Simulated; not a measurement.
Problem. ZrSi in space group Cmcm (No. 63; Zr on 4c, Si on 4c) is relaxed with the unnamed program at the LDA level (PAW). What lattice parameters of the conventional cell result?

Solution. a = 3.706 Å, b = 9.819 Å, c = 3.718 Å.

Problem. Give the free coordinates with the occupied sites.

Solution. In one choice of origin and axes:

```tsv
atom	site	symmetry	x	y	z
Zr	4c	m2m	0.0000	0.6453	0.2500
Si	4c	m2m	0.0000	0.0786	0.7500
```

Problem. Is it a metal or does it have a gap at this level?

Solution. No gap at this level.

The first step of the workflow began from a Materials Project structure, measured or hypothetical; the Crystallography Open Database files this formula in space group No. 63, but the cells were not matched. Its standing as an ambient phase is unchecked. The cell was relaxed with LDA under the symmetry of its start; of distortions, only those at the zone centre were tested. No spin polarisation was allowed. Scalar-relativistic: spin–orbit coupling is off unless named, which matters more the heavier the elements.

Potentials: the later of the program's two PAW sets.
